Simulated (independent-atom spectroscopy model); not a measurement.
## X-ray fluorescence of TbP

Material: TbP, density 6.855 g/cm³ (from a cell in the Crystallography Open Database). Simulated primary fluorescence of a thick homogeneous sample (Sherman equation, xraylib cascade cross sections); no secondary enhancement or detector response. Only a fixed set of main lines is modelled (Kα, Kβ; from Sc Lℓ, Lη, Lα, Lβ1-4,6,15, Lγ1-3; from Gd Mα and Mβ, which are rough), and Siegbahn partners within 80 eV are merged at their weighted mean. Lines under 1 keV or 0.3 % are left out.

Conditions: 20.216 keV photons, incidence 30°, take-off 60° from the surface.

| energy (keV) | assignment | relative intensity | depth (μm) |
| --- | --- | --- | --- |
| 1.239 | Tb Mα1,2 | 0.99 | 0.80 |
| 5.546 | Tb Lℓ | 3.3 | 3.6 |
| 6.269 | Tb Lα1,2 | 100.0 | 4.6 |
| 6.284 | Tb Lη | 1.7 | 4.7 |
| 6.940 | Tb Lβ4 | 18.1 | 5.6 |
| 6.977 | Tb Lβ1 | 76.8 | 5.7 |
| 7.097 | Tb Lβ3 | 26.6 | 5.8 |
| 7.116 | Tb Lβ6 | 1.2 | 5.9 |
| 7.367 | Tb Lβ2,15 | 22.7 | 6.2 |
| 8.105 | Tb Lγ1 | 9.0 | 3.8 |
| 8.413 | Tb Lγ2,3 | 6.1 | 3.2 |

The depth is the 1/e sampling depth of each line in this geometry.

No peak is listed for P: its lines are not excited, lie outside the range or fall under the cut.
